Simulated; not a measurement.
A starting guess for NbSiO:

```
CELL_PARAMETERS angstrom
      3.15100     0.00000     0.00000
      0.00000     3.15100     0.00000
      0.00000     0.00000     7.19650
ATOMIC_POSITIONS crystal
  Nb 0.00000 0.50000 0.73083
  Nb 0.50000 0.00000 0.26917
  Si 0.00000 0.00000 0.00000
  Si 0.50000 0.50000 0.00000
  O  0.50000 0.00000 0.62254
  O  0.00000 0.50000 0.37746
```

Spin-polarised; directions of the starting spins, atom by atom: ↑ ↑ 0 0 0 0.

Question: What pressure and largest force component does plane-wave PAW PBEsol find here?

Answer: 10.2 GPa and 4.20 eV/Å.

Question: Cell and atoms are relaxed under the start's symmetry. What changes?

Answer: The volume grows by 1.5 % and the energy changes by -177 meV/atom; space group P4/nmm. Structure at the end of this first relaxation, on a coarse k-mesh:
```
CELL_PARAMETERS angstrom
      3.24581     0.00000     0.00000
      0.00000     3.24581     0.00000
      0.00000     0.00000     6.88525
ATOMIC_POSITIONS crystal
  Nb 0.00000 0.50000 0.70062
  Nb 0.50000 0.00000 0.29938
  Si 0.00000 0.00000 0.00000
  Si 0.50000 0.50000 0.00000
  O  0.50000 0.00000 0.60913
  O  0.00000 0.50000 0.39087
```

The start of the workflow was typed in or built on a structure type; neither database checked (COD, Materials Project) lists it. Whether it is the stable phase at ambient conditions was not checked. The PBEsol relaxation kept the symmetry of its start; whether a distortion lowers the energy is not shown. The workflow began spin-polarised and lost its moments.

Potentials: the earlier of the program's two PAW sets. The files were generated under PBE; for other functionals the program regenerates the frozen cores, and for LDA and PBEsol the local potential too.
